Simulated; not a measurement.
**PaNi (CuAu-type structure)**

Method: PBE, scalar-relativistic; collinear spin; PAW, 420 eV, Γ-centred 12×12×8 mesh, 0.05 eV Gaussian smearing. The datasets are the program's generated set soft_2.

```cif
data_structure
_symmetry_space_group_name_H-M 'P4/mmm'
_symmetry_Int_Tables_number 123
_cell_length_a 3.0314
_cell_length_b 3.0314
_cell_length_c 3.9492
_cell_angle_alpha 90.000
_cell_angle_beta 90.000
_cell_angle_gamma 90.000
_cell_volume 36.29
loop_
_atom_site_label
_atom_site_type_symbol
_atom_site_symmetry_multiplicity
_atom_site_Wyckoff_symbol
_atom_site_fract_x
_atom_site_fract_y
_atom_site_fract_z
_atom_site_occupancy
Pa1 Pa 1 a 0.00000 0.00000 0.00000 1
Ni1 Ni 1 d 0.50000 0.50000 0.50000 1
```

The structure was built from a prototype; whether the compound forms in it isn't claimed.

Magnetic state: non-magnetic, site spin moments none.

Task: Which orbitals carry the states at the Fermi level, and how many states are there?

Result: Within 0.1 eV of it: Pa 5f 48 %, Pa 6d 31 %, Ni 3d 16 % (shares among the projected shells; no valence p shell of Pa is among them; no valence p shell of Ni is among them). The density of states at the Fermi level is about 3.2 states/eV per cell, averaged over 0.3 eV.

Density of states (tetrahedra, averaged over 0.4 eV; states/eV per cell of 2 atoms; energy in eV from the Fermi level; projections on Löwdin-orthogonalised atomic orbitals, summed over sites):

```tsv
E	total	Pa 5f up	Pa 5f down	Ni 3d up	Ni 3d down	Pa 6d up
-6.45	0.0	0.0	0.0	0.0	0.0	0.0
-6.05	0.0	0.0	0.0	0.0	0.0	0.0
-5.65	0.1	0.0	0.0	0.0	0.0	0.0
-5.25	0.1	0.0	0.0	0.0	0.0	0.0
-4.85	0.4	0.0	0.0	0.0	0.0	0.1
-4.45	0.7	0.0	0.0	0.1	0.1	0.2
-4.05	1.3	0.0	0.0	0.1	0.1	0.3
-3.65	1.7	0.0	0.0	0.2	0.2	0.4
-3.25	1.9	0.0	0.0	0.5	0.5	0.3
-2.85	5.4	0.2	0.2	1.7	1.7	0.6
-2.45	4.0	0.1	0.1	1.5	1.5	0.3
-2.05	8.1	0.2	0.2	3.5	3.5	0.2
-1.65	4.2	0.1	0.1	1.7	1.7	0.1
-1.25	2.0	0.1	0.1	0.6	0.6	0.2
-0.85	2.7	0.3	0.3	0.6	0.6	0.4
-0.45	3.0	0.5	0.5	0.4	0.4	0.5
-0.05	3.1	0.7	0.7	0.2	0.2	0.5
0.35	3.5	1.1	1.1	0.2	0.2	0.4
0.75	6.3	2.3	2.3	0.3	0.3	0.4
1.15	6.8	2.9	2.9	0.2	0.2	0.2
1.55	6.1	2.7	2.7	0.1	0.1	0.2
1.95	5.2	2.3	2.3	0.1	0.1	0.2
2.35	4.8	1.7	1.7	0.1	0.1	0.5
2.75	2.5	0.7	0.7	0.1	0.1	0.4
3.15	1.7	0.3	0.3	0.0	0.0	0.4
3.55	1.4	0.2	0.2	0.0	0.0	0.3
3.95	1.2	0.1	0.1	0.0	0.0	0.4
```

The calculation's cell holds 31 valence electrons, an odd number. Without magnetic order each band takes two, so one stays part-filled and the crystal must be a metal. (Only strong correlation, outside this picture, could make a Mott insulator of it.)

Scalar-relativistic only: spin–orbit splittings of the heavy atoms' levels are missing.

The run behind this (2 atoms in its input, 2 SCF iterations) took 76 s of wall time on 2 threads (processor not recorded). The command was `dft run input.yaml --threads 2 --pin off --max-ram 2662MiB --backend cpu --events-out ev --progress --plain --runs-dir out`. The program was a development build.
